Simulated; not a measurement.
Mo (bcc (W type), Im-3m) at seven volumes, the unnamed program at the PBEsol level (PAW), scaled uniformly. One row is withheld.

| V (Å³/atom) | P (GPa) |
|---|---|
| 13.945 | 32.49 |
| 14.405 | 19.89 |
| 14.864 | 9.15 |
| 15.324 | 0.00 |
| 15.784 | ? |
| 16.243 | -14.44 |
| 16.703 | -20.11 |

Fit the shown pressures and predict the withheld one.

P = (3/2)B₀(x^(7/2) − x^(5/2))[1 + (3/4)(B′ − 4)(x − 1)] with x = (V₀/V)^(2/3). Least squares on the six rows gives V₀ = 15.324 Å³/atom, B₀ = 281 GPa, B′ = 4.31. At V = 15.784, x = 0.9805 and P = -7.80 GPa. The run itself gave -7.80 GPa.

The cell was relaxed with PBEsol under the symmetry of its start. The run is not spin-polarised.

Potentials: the earlier of the program's two PAW sets. The files were generated under PBE; for other functionals the program regenerates the frozen cores, and for LDA and PBEsol the local potential too.
